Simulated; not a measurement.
Relaxed HgI2 (space group P4_2/nmc):

```xyz
6
Lattice="4.4137 0.0000 0.0000 0.0000 4.4137 0.0000 0.0000 0.0000 12.3445" Properties=species:S:1:pos:R:3 pbc="T T T"
Hg     0.0000     0.0000     6.1723
Hg     2.2068     2.2068     0.0000
I      2.2068     0.0000     1.7801
I      2.2068     0.0000     7.9523
I      0.0000     2.2068     4.3922
I      0.0000     2.2068    10.5644
```

In this cell atom 4 (I, nearest neighbour Hg at 2.835 Å; its periodic images, 4.4 Å or more away, move with it) is moved by u·(0.707, 0.707, 0.000) + v·(0.000, 0.000, 1.000); the rest is frozen.

Level of theory: PBE-D3(BJ) (plane waves to 420 eV, PAW, scalar-relativistic). k mesh 6×6×3 (Γ-centred), Fermi-Dirac smearing 0.05 eV. Energies are smeared free energies. HgI2 was relaxed with its symmetry unable to fall. Spin-orbit coupling is left out, though Hg and I are heavy.

Changes of ΔE (meV/cell) from the point u = 0.000 Å, v = 0.000 Å when one coordinate moves alone (two changes are said to add if the coupling is within 5 % of the smaller one, nearly so within 20 %):

```json
[
 {"point": "u = 0.000 Å, v = -0.430 Å", "change": "450.4"},
 {"point": "u = 0.000 Å, v = -0.287 Å", "change": "190.8"},
 {"point": "u = 0.000 Å, v = -0.143 Å", "change": "45.1"},
 {"point": "u = -0.430 Å, v = 0.000 Å", "change": "182.9"},
 {"point": "u = -0.287 Å, v = 0.000 Å", "change": "82.1"},
 {"point": "u = -0.143 Å, v = 0.000 Å", "change": "20.6"},
 {"point": "u = 0.143 Å, v = 0.000 Å", "change": "20.6"},
 {"point": "u = 0.287 Å, v = 0.000 Å", "change": "82.1"},
 {"point": "u = 0.430 Å, v = 0.000 Å", "change": "182.9"},
 {"point": "u = 0.000 Å, v = 0.143 Å", "change": "41.0"},
 {"point": "u = 0.000 Å, v = 0.287 Å", "change": "153.6"},
 {"point": "u = 0.000 Å, v = 0.430 Å", "change": "323.7"}
]
```

### Question
What is the change at u = -0.143 Å, v = -0.287 Å, where both move, and how far is it from the sum?

### Answer
The sum of the single changes is 20.6 + (190.8) = 211.4; the calculation gives 235.4, so the coupling contributes 24.0 (over 20 % of the smaller single change, not additive).

### Question
What is the change at u = 0.430 Å, v = 0.430 Å, where both move, and how far is it from the sum?

### Answer
The sum of the single changes is 182.9 + (323.7) = 506.6; the calculation gives 415.9, so the coupling contributes -90.7 (over 20 % of the smaller single change, not additive).

### Question
What is the change at u = 0.287 Å, v = 0.143 Å, where both move, and how far is it from the sum?

### Answer
The sum of the single changes is 82.1 + (41.0) = 123.1; the calculation gives 99.0, so the coupling contributes -24.1 (over 20 % of the smaller single change, not additive).

(For displaced atoms, the force is minus the slope of the energy, and its curvature is a force constant, which sets phonon frequencies.)
